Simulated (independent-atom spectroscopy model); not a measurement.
# X-ray reflectivity of Al / Sn / GaN

Simulated: specular X-ray reflectivity by Parratt recursion with Névot-Croce roughness and Henke factors; no beam divergence or background; θ is the grazing angle of incidence, not 2θ. Photon energy 8047.8 eV; layers from the top.

```tsv
layer	density (g/cm³)	thickness (nm)	roughness of its top (nm)
Al	2.41	1.83	0.39
Sn	6.37	11.5	0.61
GaN	6.15	substrate	0.35
```

(θ (°), log₁₀ R): (0.100, -0.02), (0.150, -0.04), (0.200, -0.06), (0.250, -0.09), (0.300, -0.16), (0.350, -0.68), (0.400, -1.04), (0.450, -1.41), (0.500, -1.80), (0.550, -2.15), (0.600, -2.35), (0.650, -2.48), (0.700, -2.64), (0.750, -2.88), (0.800, -3.19), (0.850, -3.53), (0.900, -3.76), (0.950, -3.84), (1.000, -3.94), (1.050, -4.14), (1.100, -4.52), (1.150, -5.21), (1.200, -7.25), (1.250, -5.83), (1.300, -5.67), (1.350, -6.13), (1.400, -6.69), (1.450, -5.59), (1.500, -5.18), (1.550, -5.03), (1.600, -5.05), (1.650, -5.18), (1.700, -5.36), (1.750, -5.38), (1.800, -5.24), (1.850, -5.13), (1.900, -5.10), (1.950, -5.18), (2.000, -5.34), (2.050, -5.51), (2.100, -5.57), (2.150, -5.51), (2.200, -5.46), (2.250, -5.48), (2.300, -5.59), (2.350, -5.77), (2.400, -5.97), (2.450, -6.04), (2.500, -5.99), (2.550, -5.95), (2.600, -6.00), (2.650, -6.15), (2.700, -6.38), (2.750, -6.61), (2.800, -6.64), (2.850, -6.55), (2.900, -6.53), (2.950, -6.61), (3.000, -6.81), (3.050, -7.11)

The reflectivity stays below one half from 0.35° on. Away from its ends the grid shows 6 minima deeper than 0.02 in log₁₀ R, and log₁₀ R is -7.1 at 3.05°.
